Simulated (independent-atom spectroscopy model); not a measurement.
# X-ray reflectivity of Fe / La / MgO

Calculated: specular X-ray reflectivity by Parratt recursion with Névot-Croce roughness and Henke factors; no beam divergence or background; θ is the grazing angle of incidence, not 2θ. Photon energy 6930.3 eV; layers from the top.

```
layer  density (g/cm³)  thickness (nm)  roughness of its top (nm)
   Fe              7.3            27.1                       0.92
   La             5.55            2.82                        0.6
  MgO             3.58       substrate                       0.69
```

(θ (°), log₁₀ R): (0.090, 0.00), (0.130, -0.01), (0.170, -0.01), (0.210, -0.01), (0.250, -0.02), (0.290, -0.02), (0.330, -0.03), (0.370, -0.05), (0.410, -0.14), (0.450, -1.38), (0.490, -0.80), (0.530, -1.53), (0.570, -1.72), (0.610, -1.43), (0.650, -1.90), (0.690, -2.76), (0.730, -2.07), (0.770, -2.09), (0.810, -2.67), (0.850, -3.17), (0.890, -2.61), (0.930, -2.64), (0.970, -3.13), (1.010, -3.68), (1.050, -3.21), (1.090, -3.15), (1.130, -3.47), (1.170, -4.02), (1.210, -3.90), (1.250, -3.72), (1.290, -3.81), (1.330, -4.16), (1.370, -4.57), (1.410, -4.43), (1.450, -4.25), (1.490, -4.33), (1.530, -4.75), (1.570, -5.48), (1.610, -4.84), (1.650, -4.60), (1.690, -4.79), (1.730, -5.66), (1.770, -5.74), (1.810, -5.00), (1.850, -4.96), (1.890, -5.39), (1.930, -6.54), (1.970, -5.54), (2.010, -5.27), (2.050, -5.44)

The reflectivity stays below one half from 0.45° on. Away from its ends the grid shows 10 minima deeper than 0.02 in log₁₀ R, and log₁₀ R is -5.4 at 2.05°.
